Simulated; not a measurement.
Input:

Input:
```yaml
crystal:
  lattice:
    - [1.6449992252, 0.9497407455, 19.11]
    - [-1.6449992252, 0.9497407455, 19.11]
    - [0.0, -1.899481491, 19.11]
  atoms:
    - { symbol: In, position: [0.0, 0.0, 0.0] }
    - { symbol: O, position: [0.685156, 0.685156, 0.685156] }
    - { symbol: Zn, position: [0.719867, 0.719867, 0.719867] }
    - { symbol: O, position: [0.063666, 0.063666, 0.063666] }
    - { symbol: Zn, position: [0.098378, 0.098378, 0.098378] }
    - { symbol: O, position: [0.77551, 0.77551, 0.77551] }
    - { symbol: Ga, position: [0.810222, 0.810222, 0.810222] }
    - { symbol: O, position: [0.14966, 0.14966, 0.14966] }
    - { symbol: O, position: [0.85034, 0.85034, 0.85034] }
    - { symbol: Zn, position: [0.189778, 0.189778, 0.189778] }
    - { symbol: O, position: [0.22449, 0.22449, 0.22449] }
    - { symbol: Zn, position: [0.901622, 0.901622, 0.901622] }
    - { symbol: O, position: [0.936334, 0.936334, 0.936334] }
    - { symbol: Zn, position: [0.280133, 0.280133, 0.280133] }
    - { symbol: O, position: [0.314844, 0.314844, 0.314844] }
kpoints:
  mp_grid: { grid: [8, 8, 8] }
basis: { xc_grid: 2 }
hamiltonian:
  xc: pbe
  pseudopotentials: { paw: { folder: ./paw }, kind: paw }
scf:
  occupations: { method: gaussian, width: 0.05 }
relax:
  f_tol: 0.02
  max_steps: 150
  cell: {}
output: { eigenvalues: true }
```

Output (shortened):

```
basis.fft_grid_basis auto: the FFT boxes are laid along the combinations [[1, 0, -1], [0, 1, -1], [0, 0, 1]] of the cell's own vectors, 3.290, 3.290 and 19.204 …
Pseudopotential: In, paw, valence charge 13
Pseudopotential: O, paw, valence charge 6
Pseudopotential: Zn, paw, valence charge 12
Pseudopotential: Ga, paw, valence charge 13
Functional definition: PBE
Crystal: 15 atoms, lattice volume = 179.136 Å³
Basis set: ecut = 420 eV, 3549 PW (Γ), FFT grids on a1−a3, a2−a3, a3, exchange–correlation on 48×48×270 points (8 copies of the dense FFT grid, shifted against one another)
Bands: 82, of which v1, the nominal top of the filled ones, is band 67 counted from 1 (66 counted from 0)
Symmetry: 6 space group operations
Space group: R3m (ITA 160), of the structure as read, at distance tolerance 5.6e-5 Å
k-points: 65 of 512 (time reversal used)
SCF 1 converged in 13 iterations: F = -30517.782260 eV  dr2 = 5.91e-8
relax step   1: F+E_penalty+E_count = -30517.78225957 eV  Δ(F+E_penalty+E_count) = +0.000e0 eV  max|allowed force component| = 1.923e0 eV/Å  Δτ_max = 0.0000 Å  P = +4.732 GPa  Ω = 179.136 Å³  (13 SCF iters, dr2 threshold 1.00e-7 eV, accepted)
Crystal: 15 atoms, lattice volume = 182.705 Å³
Basis set: ecut = 420 eV, 3641 PW (Γ), FFT grids on a1−a3, a2−a3, a3, exchange–correlation on 48×48×270 points (8 copies of the dense FFT grid, shifted against one another)
SCF 2 converged in 8 iterations: F = -30518.344950 eV  dr2 = 4.73e-7
relax step   2: F+E_penalty+E_count = -30518.34495042 eV  Δ(F+E_penalty+E_count) = -5.627e-1 eV  max|allowed force component| = 1.365e0 eV/Å  Δτ_max = 0.1084 Å  P = +1.027 GPa  Ω = 182.705 Å³  energy of the carried Pulay correction = -9.891e-3 eV  (8 SCF …
Crystal: 15 atoms, lattice volume = 183.360 Å³
Basis set: ecut = 420 eV, 3635 PW (Γ), FFT grids on a1−a3, a2−a3, a3, exchange–correlation on 48×48×270 points (8 copies of the dense FFT grid, shifted against one another)
SCF 3 converged in 8 iterations: F = -30518.328213 eV  dr2 = 1.29e-6
relax step   3: F+E_penalty+E_count = -30518.32821305 eV  Δ(F+E_penalty+E_count) = +1.674e-2 eV  max|allowed force component| = 2.792e0 eV/Å  Δτ_max = 0.1986 Å  P = +1.230 GPa  Ω = 183.360 Å³  energy of the carried Pulay correction = -1.168e-2 eV  (8 SCF …
Crystal: 15 atoms, lattice volume = 183.416 Å³
Basis set: ecut = 420 eV, 3659 PW (Γ), FFT grids on a1−a3, a2−a3, a3, exchange–correlation on 48×48×270 points (8 copies of the dense FFT grid, shifted against one another)
SCF 4 converged in 13 iterations: F = -30518.527578 eV  dr2 = 8.77e-11
relax step   4: F+E_penalty+E_count = -30518.52757750 eV  Δ(F+E_penalty+E_count) = -1.826e-1 eV  max|allowed force component| = 3.933e-1 eV/Å  Δτ_max = 0.0993 Å  P = +0.418 GPa  Ω = 183.416 Å³  energy of the carried Pulay correction = -1.184e-2 eV  (13 SCF iters, accepted)
Crystal: 15 atoms, lattice volume = 184.015 Å³
Basis set: ecut = 420 eV, 3653 PW (Γ), FFT grids on a1−a3, a2−a3, a3, exchange–correlation on 48×48×270 points (8 copies of the dense FFT grid, shifted against one another)
SCF 5 converged in 7 iterations: F = -30518.551792 eV  dr2 = 6.45e-7
relax step   5: F+E_penalty+E_count = -30518.55179167 eV  Δ(F+E_penalty+E_count) = -2.421e-2 eV  max|allowed force component| = 2.112e-1 eV/Å  Δτ_max = 0.0763 Å  P = -0.076 GPa  Ω = 184.015 Å³  energy of the carried Pulay correction = -1.347e-2 eV  (7 SCF …
Crystal: 15 atoms, lattice volume = 183.949 Å³
SCF 6 converged in 6 iterations: F = -30518.554716 eV  dr2 = 2.27e-7
relax step   6: F+E_penalty+E_count = -30518.55471559 eV  Δ(F+E_penalty+E_count) = -2.924e-3 eV  max|allowed force component| = 8.191e-2 eV/Å  Δτ_max = 0.0241 Å  P = +0.023 GPa  Ω = 183.949 Å³  energy of the carried Pulay correction = -1.329e-2 eV  (6 SCF …
Crystal: 15 atoms, lattice volume = 183.955 Å³
SCF 7 converged in 5 iterations: F = -30518.555441 eV  dr2 = 2.20e-7
relax step   7: F+E_penalty+E_count = -30518.55544051 eV  Δ(F+E_penalty+E_count) = -7.249e-4 eV  max|allowed force component| = 1.869e-2 eV/Å  Δτ_max = 0.0072 Å  P = +0.007 GPa  Ω = 183.955 Å³  energy of the carried Pulay correction = -1.331e-2 eV  (5 SCF …
Crystal: 15 atoms, lattice volume = 183.955 Å³
SCF 8 converged in 8 iterations: F = -30518.570568 eV  dr2 = 9.77e-11
relax step   8: F+E_penalty+E_count = -30518.57056839 eV  Δ(F+E_penalty+E_count) = -1.513e-2 eV  max|allowed force component| = 1.863e-2 eV/Å  Δτ_max = 0.0000 Å  P = +0.123 GPa  Ω = 183.955 Å³  stress off target by 1.34e-1 GPa  SCF on the basis re-selected at …
Crystal: 15 atoms, lattice volume = 184.171 Å³
SCF 9 converged in 6 iterations: F = -30518.570036 eV  dr2 = 1.61e-8
relax step   9: F+E_penalty+E_count = -30518.57003606 eV  Δ(F+E_penalty+E_count) = +5.323e-4 eV  max|allowed force component| = 1.750e-2 eV/Å  Δτ_max = 0.0019 Å  P = -0.047 GPa  Ω = 184.171 Å³  energy of the carried Pulay correction = -5.965e-4 eV  (6 SCF …
Crystal: 15 atoms, lattice volume = 184.171 Å³
SCF 10 converged in 6 iterations: F = -30518.570631 eV  dr2 = 1.42e-10
relax step  10: F+E_penalty+E_count = -30518.57063110 eV  Δ(F+E_penalty+E_count) = -5.950e-4 eV  max|allowed force component| = 1.751e-2 eV/Å  Δτ_max = 0.0000 Å  P = -0.045 GPa  Ω = 184.171 Å³  stress off target by 4.49e-2 GPa  SCF on the basis re-selected at …
SCF converged after 6 iterations
Free energy (F): -30518.570631 eV
Harris-Foulkes:  -30518.570631 eV  (|F-HF|=1.82e-11)
Internal energy: -30518.570631 eV  (E = F + TS)
E sigma→0 (E₀):  -30518.570631 eV
Fermi energy:    7.671882 eV
--- Per-component energies (eV) ---
  E_band       = 83.984846
  E_kinetic    = 2406.817602
  E_local      = -15054.763999  (includes V_loc(G=0)·N_el)
  E_nonlocal   = 4789.570765
  E_hartree    = 6118.173541
  E_xc         = -1161.605309
  E_vxc        = -1119.720342  (∫ρ·V_xc dr)
  E_paw        = -17018.536965  (= ΣΔE_a)
  E_vpaw       = -3174.270854  (= ΣTr[D̂ρ^β])
  E_aug_tail   = 0.004350  (compensation charges beyond the density's cutoff)
  E_ewald      = -10598.230616
  E_smearing   =  0.000000  (= −TS)
  E_closure    = 0.000000  (closes the sum)
  Σ components = -30518.570631   (vs F -30518.570631, Δ=0.00e0)
--- Forces (eV/Å), atoms counted from 1 ---
  atom   1  In     0.00000000     0.00000000    -0.00312733
  atom   2  O      0.00000000     0.00000000    -0.01522230
  atom   3  Zn     0.00000000     0.00000000    -0.00242732
  atom   4  O      0.00000000     0.00000000    -0.00279913
  atom   5  Zn     0.00000000     0.00000000     0.00638749
  atom   6  O      0.00000000     0.00000000    -0.00771689
  atom   7  Ga     0.00000000     0.00000000     0.00575617
  atom   8  O      0.00000000     0.00000000    -0.00392619
  atom   9  O      0.00000000     0.00000000     0.00067532
  atom  10  Zn     0.00000000     0.00000000    -0.00177371
  atom  11  O      0.00000000     0.00000000     0.00201411
  atom  12  Zn     0.00000000     0.00000000    -0.00130134
  atom  13  O      0.00000000     0.00000000     0.00117184
  atom  14  Zn     0.00000000     0.00000000     0.00478255
  atom  15  O      0.00000000     0.00000000     0.01750612
  max |Σ_I F_I| component: 6.01e-7 eV/Å
--- Stress (GPa, compression-positive) ---
       -0.044903       0.000000       0.000000
        0.000000      -0.044903       0.000000
        0.000000       0.000000      -0.043948
  P = ⅓ Tr σ = -0.0446 GPa (-0.446 kbar)
--- Band table (eV; the first three rows and the last of 65) ---
  k-point 0: bands = ["-11.8843", "-10.5683", "-10.3634", "-10.2860", "-10.0845", "-9.9237", "-9.7879", "-9.4364", "-6.6666", "-6.6666", "-6.2330", "-6.2330", "-5.7794", "-5.5493", "-5.5493", "-5.4536", "-5.2043", "-5.2043", "1.4860", "1.6977", "1.8175", …
  k-point 1: bands = ["-11.7941", "-10.4670", "-10.2965", "-10.2425", "-10.0307", "-9.8853", "-9.7490", "-9.5006", "-6.6373", "-6.6319", "-6.2483", "-6.2352", "-5.7768", "-5.5003", "-5.4554", "-5.4148", "-5.2098", "-5.1802", "1.5511", "1.6638", "1.7196", …
  k-point 2: bands = ["-11.5667", "-10.2229", "-10.1572", "-10.1171", "-9.8982", "-9.8095", "-9.6732", "-9.5864", "-6.5458", "-6.5310", "-6.2857", "-6.2405", "-5.7863", "-5.4276", "-5.4092", "-5.2994", "-5.1912", "-4.9455", "1.0946", "1.6037", "1.6490", …
  k-point 64: bands = ["-11.8843", "-10.5691", "-10.3536", "-10.2975", "-10.0830", "-9.9201", "-9.7907", "-9.4362", "-6.6666", "-6.6666", "-6.2330", "-6.2330", "-5.7793", "-5.5493", "-5.5493", "-5.4536", "-5.2043", "-5.2043", "1.4827", "1.7033", "1.8209", …
--- Relaxed structure (8 steps of the walk, 7 accepted, 2 SCFs on fresh bases) ---
  F+E_penalty+E_count = -30518.57063110 eV   max|allowed force component| = 1.751e-2 eV/Å   (the final SCF, on the basis selected at the relaxed cell)
  cell:  # Å, volume = 184.1707 Å³
    - [1.6595063869878597, 0.9581164592493427, 19.30510393687687]
    - [-1.6595063869878597, 0.9581164592493427, 19.30510393687687]
    - [0.0, -1.9162329184986855, 19.30510393687687]
  atoms:
    - { symbol: In, position: [0.0006694270067639468, 0.0006694270067639468, 0.0006694270067639457] }
    - { symbol: O, position: [0.6864400187448352, 0.6864400187448352, 0.6864400187448352] }
    - { symbol: Zn, position: [0.7206510965365404, 0.7206510965365404, 0.7206510965365404] }
    - { symbol: O, position: [0.0649345771250907, 0.0649345771250907, 0.0649345771250907] }
    - { symbol: Zn, position: [0.09932804548233921, 0.09932804548233921, 0.09932804548233921] }
    - { symbol: O, position: [0.7768912997918905, 0.7768912997918905, 0.7768912997918905] }
    - { symbol: Ga, position: [0.8113885927554167, 0.8113885927554167, 0.8113885927554167] }
    - { symbol: O, position: [0.1448212534684688, 0.1448212534684688, 0.1448212534684688] }
    - { symbol: O, position: [0.8459924746538178, 0.8459924746538178, 0.8459924746538178] }
    - { symbol: Zn, position: [0.1900505768072438, 0.1900505768072438, 0.1900505768072438] }
    - { symbol: O, position: [0.2245545633682516, 0.2245545633682516, 0.2245545633682516] }
    - { symbol: Zn, position: [0.9020687398325629, 0.9020687398325629, 0.9020687398325629] }
    - { symbol: O, position: [0.936551982068035, 0.936551982068035, 0.936551982068035] }
    - { symbol: Zn, position: [0.28067366144163197, 0.28067366144163197, 0.28067366144163197] }
    - { symbol: O, position: [0.31498369091711104, 0.31498369091711104, 0.31498369091711104] }
```

Cost: roughly 25 core-minutes on shared cores.

The start of the workflow was typed in or built on a structure type; neither database checked (COD, Materials Project) lists it. Its standing as an ambient phase is unchecked. The cell was relaxed with PBE under the symmetry of its start; its stability against distortions is not shown here. Scalar-relativistic: spin–orbit coupling is off unless named, which matters more the heavier the elements.

Potentials: the earlier of the program's two PAW sets.

The program is a plane-wave DFT code.
